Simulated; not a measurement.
Relaxed HgS (zinc blende):

```yaml
crystal:
  lattice:
    - [0.00000, 5.99178, 5.99178]
    - [2.99589, 0.00000, 2.99589]
    - [2.99589, 2.99589, 0.00000]
  atoms:
    - { symbol: S, position: [0.12500, 0.25000, 0.25000] }
    - { symbol: S, position: [0.62500, 0.25000, 0.25000] }
    - { symbol: Hg, position: [0.00000, 0.00000, 0.00000] }
    - { symbol: Hg, position: [0.50000, 0.00000, 0.00000] }
```

The atoms are displaced by Q × the pattern below (from a DFPT mode at L = (0.5, 0.0, 0.0), largest move 1; Q in Å), at fixed cell. (q is in reciprocal vectors of the primitive cell; the cell shown is doubled to hold the pattern.)

```
atom       x       y       z
----  ------  ------  ------
S1     0.577  -0.577  -0.577
S2    -0.577   0.577   0.577
Hg3    0.024  -0.024  -0.024
Hg4   -0.024   0.024   0.024
```

Computed with PBE (plane waves to 420 eV, PAW, scalar-relativistic). k mesh 5×10×10 (Γ-centred), Fermi-Dirac smearing 0.05 eV. With partly filled bands, energies and forces of such displacements shift with the k mesh and the smearing. At this level the bands of HgS touch or barely overlap. HgS was relaxed with its symmetry unable to fall. Spin-orbit coupling is left out, though Hg is heavy.

At one point of the scan the forces (eV/Å) are:

```json
[
 {"atom": "S1", "Fx": "0.444", "Fy": "-0.444", "Fz": "-0.444"},
 {"atom": "S2", "Fx": "-0.364", "Fy": "0.364", "Fz": "0.364"},
 {"atom": "Hg3", "Fx": "0.070", "Fy": "-0.070", "Fz": "-0.070"},
 {"atom": "Hg4", "Fx": "-0.149", "Fy": "0.149", "Fz": "0.149"}
]
```

### Question
Which point is it?
A) Q = -0.067 Å
B) Q = -0.083 Å
C) Q = -0.017 Å
D) Q = -0.033 Å

### Answer
B, Q = -0.083 Å

(A displaced cell: forces are minus the slopes of the energy, force constants its curvatures, and phonons follow from these.)
